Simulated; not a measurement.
**Property card for SiOs**

SiOs:
```cif
data_OsSi
_chemical_formula_sum 'Si1 Os1'
_space_group_name_H-M_alt 'Pm-3m'
_space_group_IT_number 221
_space_group_name_Hall '-P 4 2 3'
_cell_length_a 2.93399
_cell_length_b 2.93399
_cell_length_c 2.93399
_cell_angle_alpha 90.000
_cell_angle_beta 90.000
_cell_angle_gamma 90.000
loop_
_atom_site_label
_atom_site_type_symbol
_atom_site_symmetry_multiplicity
_atom_site_Wyckoff_symbol
_atom_site_fract_x
_atom_site_fract_y
_atom_site_fract_z
_atom_site_occupancy
Si1 Si 1 b 0.50000 0.50000 0.50000 1
Os1 Os 1 a 0.00000 0.00000 0.00000 1
```

Space group Pm-3m (No. 221), CsCl type; conventional cell a = 2.9340 Å, b = 2.9340 Å, c = 2.9340 Å, α = 90.00°, β = 90.00°, γ = 90.00°.

Method: plane-wave PAW PBEsol. Structure relaxed to zero pressure with the same functional. Other levels are named where they apply.

### Cell and energy

```
Quantity                                                      Result
-----------------------------------------------------  -------------
Volume per atom                                             12.63 Å³
Density                                                  14.35 g/cm³
Formation energy from the elements (no fitted shifts)  -0.41 eV/atom
```

### Electronic structure

```
Property                                                                    Result
------------------------------------  --------------------------------------------
Electronic character                                             metallic (no gap)
Density of states at the Fermi level  0.12 states/eV per atom (mean over ±0.08 eV)
Gap with spin–orbit coupling                                       none (metallic)
```

### Mechanics

```
Item                                 Result
----------------------------------  -------
Bulk modulus (Birch–Murnaghan fit)  308 GPa
Pressure derivative B′                  4.8
```

The first step of the workflow began from a Materials Project structure, measured or hypothetical; the Crystallography Open Database copy checked does not list it. COD files the formula under space group No. 198. Whether it is the stable phase at ambient conditions was not checked. The cell was relaxed with PBEsol under the symmetry of its start; whether a distortion lowers the energy is not shown. No spin polarisation was allowed. The references are the lowest solids computed at this level, not always the standard phases. Scalar-relativistic: spin–orbit coupling is off unless named, which matters more the heavier the elements.

Potentials: the later of the program's two PAW sets.
